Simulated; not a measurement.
Input file for the program:

Input:
```yaml
crystal:
  lattice:
    - [0.0, 2.9796509611, 2.9796509611]
    - [2.9796509611, 0.0, 2.9796509611]
    - [2.9796509611, 2.9796509611, 0.0]
  atoms:
    - { symbol: In, position: [0.0, 0.0, 0.0] }
    - { symbol: P, position: [0.25, 0.25, 0.25] }
kpoints:
  mp_grid: { grid: [8, 8, 8] }
basis: { xc_grid: 2 }
hamiltonian:
  xc: pbe
  pseudopotentials: { kind: paw }
scf:
  occupations: { method: gaussian, width: 0.01 }
relax:
  f_tol: 0.01
  max_steps: 60
  cell: { stress_tol: 0.008 }
output: { eigenvalues: true }
```

Output (shortened):

```
Pseudopotential: In, paw, valence charge 13
Pseudopotential: P, paw, valence charge 5
Functional definition: PBE
Crystal: 2 atoms, lattice volume = 52.909 Å³
Basis set: ecut = 420 eV, 1037 PW (Γ), exchange–correlation on 60×60×60 points (8 copies of the dense FFT grid, shifted against one another)
Bands: 13, of which v1, the nominal top of the filled ones, is band 9 counted from 1 (8 counted from 0)
Symmetry: 24 space group operations
Space group: F-43m (ITA 216), of the structure as read, at distance tolerance 3.8e-5 Å
k-points: 29 of 512 (time reversal used)
SCF iter   1: F=—  HF=-6354.008740 eV  |F-HF|=—  |Δ(HF+E_count)|=         —  Δρ=1.91e-3  dr2=4.30e-3  ethr=1.77e-3  ⟨swp⟩=6.7  Hψ=2633  notcnv=0
preconditioner: auto → none
SCF iter   2: F=—  HF=-6354.006632 eV  |F-HF|=—  |Δ(HF+E_count)|=   2.11e-3  Δρ=1.12e-3  dr2=6.95e-4  ethr=2.39e-5  ⟨swp⟩=2.9  Hψ=1080  notcnv=0
SCF iter   3: F=—  HF=-6354.006470 eV  |F-HF|=—  |Δ(HF+E_count)|=   1.63e-4  Δρ=3.40e-4  dr2=6.74e-5  ethr=3.86e-6  ⟨swp⟩=2.0  Hψ=753  notcnv=0
SCF iter   4: F=—  HF=-6354.006530 eV  |F-HF|=—  |Δ(HF+E_count)|=   5.98e-5  Δρ=1.02e-4  dr2=4.65e-6  ethr=3.74e-7  ⟨swp⟩=2.5  Hψ=790  notcnv=0
SCF iter   5: F=—  HF=-6354.006535 eV  |F-HF|=—  |Δ(HF+E_count)|=   4.99e-6  Δρ=7.03e-5  dr2=2.27e-6  ethr=2.59e-8  ⟨swp⟩=2.0  Hψ=639  notcnv=0
SCF iter   6: F=-6354.006534 eV  HF=-6354.006534 eV  |F-HF|=5.52e-9  |Δ(HF+E_count)|=   6.22e-7  Δρ=6.97e-6  dr2=1.99e-8  ethr=5.56e-10  ⟨swp⟩=5.0  Hψ=2161  notcnv=0
SCF 1 converged in 6 iterations: F = -6354.006534 eV  dr2 = 1.99e-8
relax step   1: F+E_penalty+E_count = -6354.00653403 eV  Δ(F+E_penalty+E_count) = +0.000e0 eV  max|allowed force component| = 2.405e-16 eV/Å  Δτ_max = 0.0000 Å  P = -0.006 GPa  Ω = 52.909 Å³  (6 SCF iters, dr2 threshold 1.00e-7 eV, accepted)
Crystal: 2 atoms, lattice volume = 52.909 Å³
iter 1 solved again at ethr=1.09e-6 eV; its pass at ethr=3.10e-3 eV (dr2=1.96e-4 eV) is discarded
SCF iter   1: F=—  HF=-6354.006533 eV  |F-HF|=—  |Δ(HF+E_count)|=         —  Δρ=8.88e-6  dr2=2.77e-8  ethr=1.09e-6  ⟨swp⟩=3.3  Hψ=3587  notcnv=0
preconditioner: auto → none
SCF iter   2: F=—  HF=-6354.006534 eV  |F-HF|=—  |Δ(HF+E_count)|=   1.02e-6  Δρ=2.78e-6  dr2=2.82e-9  ethr=1.54e-10  ⟨swp⟩=3.1  Hψ=860  notcnv=0
SCF iter   3: F=—  HF=-6354.006534 eV  |F-HF|=—  |Δ(HF+E_count)|=   1.99e-9  Δρ=1.22e-6  dr2=5.63e-10  ethr=1.56e-11  ⟨swp⟩=2.0  Hψ=617  notcnv=0
SCF iter   4: F=—  HF=-6354.006534 eV  |F-HF|=—  |Δ(HF+E_count)|=   1.76e-9  Δρ=3.43e-7  dr2=1.16e-10  ethr=3.13e-12  ⟨swp⟩=2.0  Hψ=494  notcnv=0
SCF iter   5: F=—  HF=-6354.006534 eV  |F-HF|=—  |Δ(HF+E_count)|=  1.08e-10  Δρ=1.25e-7  dr2=5.94e-12  ethr=6.46e-13 (applied; sched 1.00e-12)  ⟨swp⟩=2.3  Hψ=561  notcnv=0
SCF iter   6: F=-6354.006534 eV  HF=-6354.006534 eV  |F-HF|=2.73e-12  |Δ(HF+E_count)|=    0.00e0  Δρ=1.31e-8  dr2=1.14e-13  ethr=1.00e-12  ⟨swp⟩=4.6  Hψ=1888  notcnv=0
SCF 2 converged in 6 iterations: F = -6354.006534 eV  dr2 = 1.14e-13
relax step   2: F+E_penalty+E_count = -6354.00653404 eV  Δ(F+E_penalty+E_count) = -9.804e-9 eV  max|allowed force component| = 2.498e-16 eV/Å  Δτ_max = 0.0000 Å  P = -0.005 GPa  Ω = 52.909 Å³  stress off target by 5.43e-3 GPa  SCF on the basis re-selected at …
basis re-selected at this cell: Δ(F+E_penalty+E_count) = -9.804e-9 eV, ΔP = +0.000 GPa vs the last step
the relaxation is at rest under the 24 symmetry operations that the run kept from its start: a minimum is not shown …
SCF converged after 6 iterations
Free energy (F): -6354.006534 eV
Harris-Foulkes:  -6354.006534 eV  (|F-HF|=2.73e-12)
Internal energy: -6354.006534 eV  (E = F + TS)
E sigma→0 (E₀):  -6354.006534 eV
Fermi energy:    6.601277 eV
--- Per-component energies (eV) ---
  E_band       = -61.168801
  E_kinetic    = 312.206743
  E_local      = -1428.245646  (includes V_loc(G=0)·N_el)
  E_nonlocal   = 401.291121
  E_hartree    = 562.452346
  E_xc         = -276.000912
  E_vxc        = -159.064110  (∫ρ·V_xc dr)
  E_paw        = -4725.138173  (= ΣΔE_a)
  E_vpaw       = -312.261625  (= ΣTr[D̂ρ^β])
  E_aug_tail   = 0.000028  (compensation charges beyond the density's cutoff)
  E_ewald      = -1200.572040
  E_smearing   =  0.000000  (= −TS)
  E_closure    =  0.000000  (closes the sum)
  Σ components = -6354.006534   (vs F -6354.006534, Δ=0.00e0)
  [band-id]    e_kinetic+e_local+e_nonlocal+2·e_hartree+e_vxc+e_vpaw+e_augmentation_tail = -61.168798   (vs E_band -61.168801, Δ=3.40e-6)
--- Forces (eV/Å), atoms counted from 1 ---
  atom   1  In     0.00000000     0.00000000     0.00000000
  atom   2  P      0.00000000     0.00000000     0.00000000
  max |Σ_I F_I| component: 9.25e-17 eV/Å
--- Stress (GPa, compression-positive) ---
       -0.005431       0.000000       0.000000
        0.000000      -0.005431       0.000000
        0.000000       0.000000      -0.005431
  P = ⅓ Tr σ = -0.0054 GPa (-0.054 kbar)
--- Band table (eV; the first three rows and the last of 29) ---
  k-point 0: bands = ["-7.7166", "-7.7166", "-7.7166", "-7.5879", "-7.5879", "-4.8070", "6.3799", "6.3799", "6.3799", "6.8224", "10.4662", "10.4662", "10.4662"]
  k-point 1: bands = ["-7.7317", "-7.7103", "-7.7103", "-7.5878", "-7.5878", "-4.6425", "4.8298", "6.2093", "6.2093", "7.8393", "10.5802", "10.7260", "10.7260"]
  k-point 2: bands = ["-7.7668", "-7.6969", "-7.6969", "-7.5856", "-7.5856", "-4.1842", "3.0320", "5.8657", "5.8657", "8.0330", "11.1337", "11.1337", "11.5596"]
  k-point 28: bands = ["-7.8432", "-7.6662", "-7.6353", "-7.6046", "-7.5750", "-2.5815", "0.9802", "3.6317", "3.6870", "10.5560", "10.6656", "11.8227", "12.5855"]
--- Relaxed structure (1 steps of the walk, 1 accepted, 1 SCFs on fresh bases) ---
  F+E_penalty+E_count = -6354.00653404 eV   max|allowed force component| = 2.498e-16 eV/Å   (the final SCF, on the basis selected at the relaxed cell)
  cell:  # Å, volume = 52.9086 Å³
    - [0.0, 2.9796509611, 2.9796509611]
    - [2.9796509611, 0.0, 2.9796509611]
    - [2.9796509611, 2.9796509611, 0.0]
  atoms:
    - { symbol: In, position: [0.0, 0.0, 0.0] }
    - { symbol: P, position: [0.25, 0.25, 0.25] }
```

Cost: very roughly 3 core-seconds on shared cores.

Symmetry was held in the PBE relaxation. Scalar-relativistic: spin–orbit coupling is off unless named, which matters more the heavier the elements.

Potentials: the later of the program's two PAW sets.

The program is a plane-wave DFT code.
